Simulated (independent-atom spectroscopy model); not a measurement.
## Simulated characterisation of PbIF

Density 7.422 g/cm³ (from a cell in the Crystallography Open Database); formula mass 353 g/mol; mass fractions Pb 58.7 %, I 35.9 %, F 5.4 %.

**Neutron scattering length density.** Computed from tabulated neutron scattering lengths and cross sections; absorption goes as the wavelength, and magnetic scattering is left out.

Wavelength 10 Å.

```
Scattering length density                                : 2.57 × 10⁻⁶ Å⁻²
Critical q                                               : 0.0114 Å⁻¹
Absorption coefficient                                   : 0.446 cm⁻¹
Incoherent coefficient                                   : 0.00397 cm⁻¹
N × coherent cross section (no crystal structure)        : 0.236 cm⁻¹
1/e length, absorption and incoherent                    : 22.2 mm
X-ray scattering length density at Cu Kα (rₑNΣf₁, Henke) : 50.0 × 10⁻⁶ Å⁻²
```

**Ion backscattering.** Simulated ion backscattering from a thin film (Rutherford cross sections with L'Ecuyer screening, mean atomic weights, no energy loss or resonances); ideal resolution, and atoms about as light as the ion give no peak.

Conditions: 2 MeV ⁷Li ions, scattering angle 150°.

```
energy (keV)  assignment  relative intensity  kinematic factor  cross section (b/sr)
         469           F                0.96            0.2344                 0.209
        1627           I                42.1            0.8134                  9.21
        1762          Pb               100.0            0.8812                  21.9
```
